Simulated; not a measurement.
Ti₃Se₄ in space group P6_3/m (No. 176; Ti on 6h, Se on 6h, Se on 2c), PBE in a plane-wave PAW code, all energies at zero smearing, with the estimated change up to a 700 eV cutoff added, with one set of potentials and settings (totals compare only within such a set). Cell of 14 atoms (6 Ti, 8 Se): -58767.841 eV.

```tsv
element	reference phase	E (eV/atom)
Ti	P6/mmm, 3 atoms in the cell	-2499.6763
Se	P3_121, 3 atoms in the cell	-5469.0896
```

Formation energy per atom, worked out: (-58767.841 − 6×(-2499.6763) − 8×(-5469.0896))/14 = -1.219 eV/atom (-118 kJ per mol of atoms), at 0 K, without zero-point energy or fitted corrections.

The first step of the workflow began from a Materials Project structure, measured or hypothetical; the Crystallography Open Database copy checked does not list it. Its standing as an ambient phase is unchecked. The cell was relaxed with PBE under the symmetry of its start; its stability against distortions is not shown here. No spin polarisation was allowed. The references are the lowest solids computed at this level, not always the standard phases.

Potentials: the earlier of the program's two PAW sets.
